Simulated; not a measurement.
ZnS (rock salt, Fm-3m) at seven volumes, plane-wave PAW LDA, scaled uniformly. One row is withheld.

```tsv
V (Å³/atom)	P (GPa)
13.934	12.54
14.393	?
14.853	3.50
15.312	-0.01
15.772	-2.98
16.231	-5.50
16.690	-7.64
```

Problem. Fit the shown pressures and predict the withheld one.

Solution. P = (3/2)B₀(x^(7/2) − x^(5/2))[1 + (3/4)(B′ − 4)(x − 1)] with x = (V₀/V)^(2/3). Least squares on the six rows gives V₀ = 15.311 Å³/atom, B₀ = 108 GPa, B′ = 4.51. At V = 14.393, x = 1.0421 and P = 7.68 GPa. The run itself gave 7.65 GPa.

This is a known high-pressure phase of the composition, computed here at zero pressure and temperature. The cell was relaxed with LDA under the symmetry of its start. At this level the phase is dynamically unstable (imaginary phonons).

Potentials: the later of the program's two PAW sets.
